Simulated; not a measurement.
AlPd:
```xyz
2
Lattice="0.0000 2.5339 2.5339 2.5339 0.0000 2.5339 2.5339 2.5339 0.0000" Properties=species:S:1:pos:R:3 pbc="T T T"
Pd     0.0000     0.0000     0.0000
Al     2.5339     2.5339     2.5339
```

A property workflow with plane-wave PAW PBEsol, all on one shared machine, so costs are rough. They are CPU times relative to one bare SCF run on the 14×14×14 mesh, and much of their spread comes from the meshes listed.

```json
[
 {"step": "first relaxation (coarse mesh)", "k-mesh, cutoff": "12×12×12, 420 eV", "relative cost": "___"},
 {"step": "final relaxation", "k-mesh, cutoff": "14×14×14, 420 eV", "relative cost": "___"},
 {"step": "SCF, bands and DOS", "k-mesh, cutoff": "14×14×14, 420 eV", "relative cost": "4"},
 {"step": "SCF and bands with spin–orbit coupling", "k-mesh, cutoff": "10×10×10, 420 eV", "relative cost": "___"},
 {"step": "elastic tensor (finite strains)", "k-mesh, cutoff": "29×29×29, 420 eV", "relative cost": "100"},
 {"step": "phonons at Γ (DFPT)", "k-mesh, cutoff": "14×14×14, 420 eV", "relative cost": "8"},
 {"step": "six volumes for the equation of state", "k-mesh, cutoff": "14×14×14, 420 eV", "relative cost": "6"}
]
```

**Question.** Estimate the withheld costs.

**Answer.** 
- first relaxation (coarse mesh), relative cost: 3
- final relaxation, relative cost: 3
- SCF and bands with spin–orbit coupling, relative cost: 5

Space group Fm-3m (rock salt). The start of the workflow was typed in or built on a structure type; neither database checked (COD, Materials Project) lists it. Whether it is the stable phase at ambient conditions was not checked. The cell was relaxed with PBEsol under the symmetry of its start. At this level the phase is mechanically unstable. The run is not spin-polarised. As this level gives no gap, shear constants depend on the k-mesh and smearing (Fermi–Dirac, 0.1 eV here). As this level gives no gap, phonon frequencies hold no LO–TO term and depend on the k-mesh and smearing (Fermi–Dirac, 0.1 eV here). Spin–orbit coupling is left out wherever it is not named.

Potentials: the earlier of the program's two PAW sets. The files were generated under PBE; for other functionals the program regenerates the frozen cores, and for LDA and PBEsol the local potential too.
